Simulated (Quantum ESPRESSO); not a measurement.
Field gradients of NaTaO₃ from the PAW reconstruction of the field gradient on a scalar-relativistic PBE ground state (a modified build of Quantum ESPRESSO, JTH datasets). The input of pw.x:

```
&CONTROL
  calculation = 'scf'
  prefix = 'x'
  pseudo_dir = './pseudo'
  outdir = './out'
  tprnfor = .true.
/
&SYSTEM
  ibrav = 0
  nat = 20
  ntyp = 3
  ecutwfc = 60
  ecutrho = 240
  occupations = 'fixed'
  nbnd = 84
/
&ELECTRONS
  conv_thr = 1e-11
/
ATOMIC_SPECIES
Na 22.990 Na.GGA_PBE-JTH.UPF
Ta 180.948 Ta.GGA_PBE-JTH.UPF
O 15.999 O.GGA_PBE-JTH.UPF
CELL_PARAMETERS angstrom
    5.520000000000     0.000000000000     0.000000000000
    0.000000000000     7.774710000000     0.000000000000
    0.000000000000     0.000000000000     5.453890000000
ATOMIC_POSITIONS crystal
Na     0.975170000000     0.750000000000     0.995080000000
Na     0.024830000000     0.250000000000     0.004920000000
Na     0.524830000000     0.250000000000     0.495080000000
Na     0.475170000000     0.750000000000     0.504920000000
Ta    -0.000000000000     0.500000000000     0.500000000000
Ta     0.500000000000     0.500000000000     0.000000000000
Ta     0.500000000000     0.000000000000     0.000000000000
Ta    -0.000000000000     0.000000000000     0.500000000000
O      0.789150000000     0.463910000000     0.209720000000
O      0.210850000000     0.536090000000     0.790280000000
O      0.710850000000     0.536090000000     0.709720000000
O      0.289150000000     0.463910000000     0.290280000000
O      0.289150000000     0.036090000000     0.290280000000
O      0.710850000000     0.963910000000     0.709720000000
O      0.210850000000     0.963910000000     0.790280000000
O      0.789150000000     0.036090000000     0.209720000000
O      0.514710000000     0.750000000000     0.070640000000
O      0.485290000000     0.250000000000     0.929360000000
O      0.985290000000     0.250000000000     0.570640000000
O      0.014710000000     0.750000000000     0.429360000000
K_POINTS automatic
4 3 4 0 0 0
```
Geometry: a computed entry of the Materials Project; it was not checked against measured cells. It is NaTaO3 in Pnma; whether this form has been observed was not checked. Stability against distortions was not tested. The run has no spin polarisation.

Vzz is the sum of three terms, each taken along its main axis: the smooth valence density, the ions (nucleus and frozen core) with the augmentation charges of all other spheres, and the all-electron minus smooth density in the atom's own sphere. The split hangs on the datasets.  Cores are frozen. Against all-electron runs on small test molecules, this scheme's |Vzz| missed by −2 to +6 % on O. Na, Ta had no test against all-electron runs. Spin–orbit coupling is left out, a limit on Ta.

| site | smooth valence density | ions and other spheres | own sphere | Vzz (a.u.) |
|---|---|---|---|---|
| Na (atoms 1, 2, 3, 4) | -0.038 | 0.033 | (withheld) | (withheld) |
| Ta (atoms 5, 6, 7, 8) | 0.016 | -0.016 | (withheld) | (withheld) |
| O1 (atoms 9, 10, 11, 12, 13, 14, …) | -0.399 | 0.453 | (withheld) | (withheld) |
| O2 (atoms 17, 18, 19, 20) | -0.406 | 0.460 | (withheld) | (withheld) |

### Question
Some entries are withheld; supply them.

### Answer

- Na (atoms 1, 2, 3, 4), own sphere: -0.059
- Na (atoms 1, 2, 3, 4), Vzz (a.u.): -0.063
- Ta (atoms 5, 6, 7, 8), own sphere: 0.171
- Ta (atoms 5, 6, 7, 8), Vzz (a.u.): 0.172
- O1 (atoms 9, 10, 11, 12, 13, 14, …), own sphere: 0.091
- O1 (atoms 9, 10, 11, 12, 13, 14, …), Vzz (a.u.): 0.146
- O2 (atoms 17, 18, 19, 20), own sphere: 0.091
- O2 (atoms 17, 18, 19, 20), Vzz (a.u.): 0.145
